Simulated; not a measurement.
Levels of theory for MgZn3S4 (ordering on zincblende)

All numbers come from a plane-wave code. The cell comes from a prototype generator: it can be a known phase or a hypothetical one. Spin polarisation is off.

The cell is MgZn3S4, ordered on the zincblende lattice (I-42m) with 8 atoms a cell; cell and atoms were relaxed with r2SCAN. It is tetragonal, I-42m (No. 121); a = 5.459 Å, c = 10.905 Å in the conventional setting, 20.32 Å³ an atom. Around Mg lie 4 S at 2.43 Å; around S lie 3 Zn at 2.34 Å and 1 Mg at 2.43 Å; around Zn lie 4 S at 2.34 Å.

```cif
data_structure
_symmetry_space_group_name_H-M 'I-42m'
_symmetry_Int_Tables_number 121
_cell_length_a 5.4595
_cell_length_b 5.4595
_cell_length_c 10.9052
_cell_angle_alpha 90.000
_cell_angle_beta 90.000
_cell_angle_gamma 90.000
_cell_volume 325.04
loop_
_atom_site_label
_atom_site_type_symbol
_atom_site_symmetry_multiplicity
_atom_site_Wyckoff_symbol
_atom_site_fract_x
_atom_site_fract_y
_atom_site_fract_z
_atom_site_occupancy
Mg1 Mg 2 a 0.00000 0.00000 0.00000 1
S1 S 8 i 0.25771 0.25771 0.12824 1
Zn1 Zn 4 d 0.00000 0.50000 0.25000 1
Zn2 Zn 2 b 0.50000 0.50000 0.00000 1
```

Relaxed lattice by functional, symmetry kept:
```csv
functional,k mesh,a (Å),c (Å),volume (Å³/atom)
PBE,6×6×6,5.510,11.006,20.88
r2SCAN,6×6×6,5.459,10.905,20.32
```

On this one geometry the levels give:

| level | k mesh | gap (eV) | kind | edges | least direct gap (eV) |
| --- | --- | --- | --- | --- | --- |
| PBE | 6×6×6 | 2.43 | direct | Γ | 2.43 |
| r2SCAN | 6×6×6 | 3.00 | direct | Γ | 3.00 |
| HSE06 | 4×4×4 | 3.62 | direct | Γ | 3.62 |
| PBE0 | 4×4×4 | 4.28 | direct | Γ | 4.28 |

PBE: smearing of 0.02 eV; the others have fixed occupations.
Wave cutoffs: 420 eV, 500 eV (r2SCAN).

With HSE06 the gap is 3.62 eV and direct, at Γ.

r2SCAN covers 48 % of the step from PBE to HSE06. All these functionals give a gap of the same kind, direct.

r2SCAN (ground state on 6×6×6): ε∞: 4.96 in all directions. The program notes that the ground state's band table doesn't vouch for all the bands that the response reads.

The meshes of the hybrids are coarse, so their gaps aren't converged to the digits shown.

Time and hardware: 7 timed runs behind this (inputs of 8 atoms) took 17 s to 1.9 min of wall time each (median 56 s), on 2 threads of AMD EPYC 7R13 (Zen 3), plus one NVIDIA H100 GPU for 3 of the runs. Among them: PBE band structure, 17 s on 2 threads; r2SCAN single point, 19 s on 2 threads; r2SCAN relaxation, 49 s on 2 threads; PBE relaxation, 56 s on 2 threads; PBE0 single point, 60 s on one NVIDIA H100 GPU, with 2 threads; HSE06 single point, 64 s on one NVIDIA H100 GPU, with 2 threads. The times give a sense of scale, and aren't a controlled comparison. The hosts were shared, and the program was a development build.
